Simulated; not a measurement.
Consider the following.

NbIr (L1₀ or tetragonal B2, space group No. 123), a = b = 2.860 Å, c = 3.874 Å, α = β = γ = 90.00°.

This is the r²SCAN-relaxed structure.

All from plane-wave PAW r²SCAN, unless another level is named. Estimate the formation energy from the elements (no fitted shifts).

-0.59 eV/atom.

What about the density of states at the Fermi level?

0.75 states/eV per atom (mean over ±0.08 eV).

Space group P4/mmm (L1₀ or tetragonal B2). The workflow started from a Materials Project entry (that database holds measured and hypothetical structures alike); the Crystallography Open Database files this formula in space group No. 123, but the cells were not matched. Its standing as an ambient phase is unchecked. The r²SCAN relaxation kept the symmetry of its start; its stability against distortions is not shown here. The run is not spin-polarised. Axis ratios of metals converge slowly with the k-mesh, so a and c are less sure than the volume. The references are the lowest solids computed at this level, not always the standard phases. Scalar-relativistic: spin–orbit coupling is off unless named, which matters more the heavier the elements.

Potentials: the later of the program's two PAW sets.
